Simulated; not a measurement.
## Si: stiffness from a series of strains

```
CELL_PARAMETERS angstrom
-2.25100 2.36850 1.27500
2.25100 -2.36850 1.27500
2.25100 2.36850 -1.27500
ATOMIC_POSITIONS crystal
Si 0.80700 0.55700 0.25000
Si 0.19300 0.44300 0.75000
```

Atoms are numbered in the order listed.

The cell comes from COD entry 9011656, which wasn't checked; take it as a given geometry.

The calculation used an electronic-structure code, DFT, LDA, all-electron LAPW, scalar-relativistic.

Numerical set-up: a Γ-centred 16×16×16 k mesh, Fermi–Dirac smearing of 0.05 eV, basis error target 0.5 meV/atom, no spin polarisation.

The strain is applied along the Cartesian axes of the cell as listed (the other components stay zero). Fractional coordinates are held (clamped ions).

σ is the change of stress from the unstrained cell, whose pressure is 10.79 GPa (positive in compression); in σ tension is positive, so slopes are stress–strain coefficients at that pressure. In a metal the k mesh adds noise.

Only quantities that a quadratic follows smoothly over the whole series are listed; rougher ones are left out.

| εzz | σzz (GPa) | σxx (GPa) |
| --- | --- | --- |
| -0.0300 | -7.65 | -4.67 |
| -0.0200 | -4.94 | -3.14 |
| 0.0000 | 0.00 | 0.00 |
| 0.0100 | 2.28 | 1.51 |
| 0.0200 | 4.45 | 2.86 |
| 0.0300 | 6.32 | 4.21 |

Fit the series and read off the stiffness at zero strain.

Least-squares fits y = p0 + p1 x + p2 x² to the rows give σzz (GPa): p1 = 233, p2 = -760; σxx (GPa): p1 = 149, p2 = -270. So C33 = 233 GPa and C13 = 149 GPa, for these axes.

One run, at εzz = -0.0100, is withheld. Predict its row.

The fits give -2.38, -1.51; the run gave -2.42, -1.61.

Cost: 7 timed runs behind this (inputs of 2 atoms) needed 25 to 27 s of wall time each (median 26 s), on one thread of Intel Xeon 6975P-C (Granite Rapids). Launch command: `dft run input.yaml --threads 1 --pin off --max-ram 3072MiB --backend cpu --events-out ev --progress --plain --runs-dir out`. The hosts were shared with other jobs. The program was a development build.
